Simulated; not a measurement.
Hg₃S₂F₂:
```
Hg3S2F2
1.0
   -3.98707     3.98707     3.98707
    3.98707    -3.98707     3.98707
    3.98707     3.98707    -3.98707
Hg S F
6 4 4
Direct
  0.91945   0.16945   0.75000
  0.58055   0.33055   0.25000
  0.75000   0.91945   0.16945
  0.25000   0.58055   0.33055
  0.16945   0.75000   0.91945
  0.33055   0.25000   0.58055
  0.50000   0.00000   0.91499
  0.58501   0.58501   0.58501
  0.00000   0.91499   0.50000
  0.91499   0.50000   0.00000
  0.50000   0.00000   0.43125
  0.06875   0.06875   0.06875
  0.00000   0.43125   0.50000
  0.43125   0.50000   0.00000
```

Relaxed with LDA. Special points in fractions of this cell's reciprocal vectors: Γ (0.000, 0.000, 0.000); H (0.500, -0.500, 0.500); N (0.000, 0.000, 0.500); P (0.250, 0.250, 0.250).

Q: List the band energies nearest the valence-band maximum at these points for DFT-LDA with PAW potentials.

A: In eV from the valence-band maximum; about four levels below and three above (degenerate sets whole), none deeper than 8.9 eV; points with the same levels are listed once.

```
k                                below                above
-  -----------------------------------  -------------------
Γ        -0.37 -0.37 -0.29 -0.29 -0.29       1.96 3.34 3.34
H  -0.73 -0.73 -0.73 -0.25 -0.25 -0.25       3.29 3.29 3.29
N               -0.53 -0.49 -0.15 0.00       3.13 3.42 4.12
P              -0.28 -0.28 -0.27 -0.27  4.12 4.12 4.36 4.36
```

Space group I2_13. The first step of the workflow began from a Materials Project structure, measured or hypothetical; the Crystallography Open Database files this formula in space group No. 199, but the cells were not matched. Whether it is the stable phase at ambient conditions was not checked. The cell was relaxed with LDA under the symmetry of its start; its stability against distortions is not shown here. Spin–orbit coupling is left out wherever it is not named.

Potentials: the later of the program's two PAW sets.
